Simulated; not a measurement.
**Formation energy of AcAl3 in the AuCu3-type structure**

Computed with an electronic-structure code (plane waves, PAW, 600 eV cutoff): PBEsol, scalar-relativistic, no spin polarisation, 8×8×8 k-mesh, Gaussian smearing of 0.05 eV. The datasets are the program's generated set soft_2.

The cell came from substitution into a structure type; no database entry of this phase was matched, which doesn't show that none exists.

The structure is cubic, space group Pm-3m (No. 221). Conventional cell: a = 4.570 Å, b = 4.570 Å, c = 4.570 Å, α = 90.00°, β = 90.00°, γ = 90.00°. Around Ac (site symmetry m-3m) lie 12 Al at 3.23 Å. Al (site symmetry 4/mmm) has 4 Ac at 3.23 Å and 8 Al at 3.23 Å as nearest neighbours. (Shells end 15 % past the nearest neighbour.)

The elements were computed in their standard states with the same datasets, cutoff and functional (metals past bismuth relaxed, though not below 94.5 % of their measured volumes, the rest of the way estimated from pressure and bulk modulus). Total energies depend on the potentials used, so only differences within one code and one set of settings carry meaning.

Energy of the relaxed cell (4 atoms, smearing extrapolated to zero): -17432.451 eV. Elements, in eV/atom: Ac -15858.377, Al -524.545.

**Question.** What is the formation energy?

**Answer.** [-17432.451 − (1 × -15858.377 + 3 × -524.545)] / 4 = -0.11 eV/atom, or -11 kJ per mole of atoms.

The value is for 0 K, without zero-point energy. A negative value shows stability against the elements alone, not against other compounds or structures.

Scalar-relativistic only: spin–orbit splittings of the heavy atoms' levels are missing.

Run times: 5 of the runs behind this (PBEsol single point; inputs of 4 atoms) took 3.2 to 15 s of wall time each (median 3.5 s), on 4 threads (processor not recorded). The program was a development build.
